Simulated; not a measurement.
MoPt:
```yaml
crystal:
  lattice:
    - [0.00000, 2.59101, 2.59101]
    - [2.59101, 0.00000, 2.59101]
    - [2.59101, 2.59101, 0.00000]
  atoms:
    - { symbol: Pt, position: [0.00000, 0.00000, 0.00000] }
    - { symbol: Mo, position: [0.50000, 0.50000, 0.50000] }
```

Relaxed with PBEsol. Special points in fractions of this cell's reciprocal vectors: Γ (0.000, 0.000, 0.000); X (0.500, 0.000, 0.500); U (0.625, 0.250, 0.625); K (0.375, 0.375, 0.750); L (0.500, 0.500, 0.500); W (0.500, 0.250, 0.750).

Problem. List the band energies nearest the Fermi level at these points for PBEsol in a plane-wave PAW code.

Solution. In eV from the Fermi level; about four levels below and three above (degenerate sets whole), none deeper than 8.9 eV; points with the same levels are listed once.

| k | below | above |
|---|---|---|
| Γ | -6.04 -6.04 -5.40 -5.40 -5.40 | 1.55 1.55 1.55 |
| X | -4.64 -2.79 -2.79 -0.93 | 0.53 0.53 1.64 |
| U | -4.66 -3.96 -3.10 -0.68 | 0.39 0.41 0.45 |
| L | -3.11 -3.11 -1.90 -1.90 -1.56 | 0.03 0.03 1.98 |
| W | -5.06 -3.44 -2.78 -1.24 | 0.16 0.16 0.50 |

Space group Fm-3m (rock salt). The start of the workflow was typed in or built on a structure type; neither database checked (COD, Materials Project) lists it. Whether it is the stable phase at ambient conditions was not checked. Symmetry was held in the PBEsol relaxation; of distortions, only those at the zone centre were tested. The run is not spin-polarised. Its formation energy is positive at this level, so the cell may be metastable or incomplete. Spin–orbit coupling is left out wherever it is not named.

Potentials: the earlier of the program's two PAW sets. The files were generated under PBE; for other functionals the program regenerates the frozen cores, and for LDA and PBEsol the local potential too.
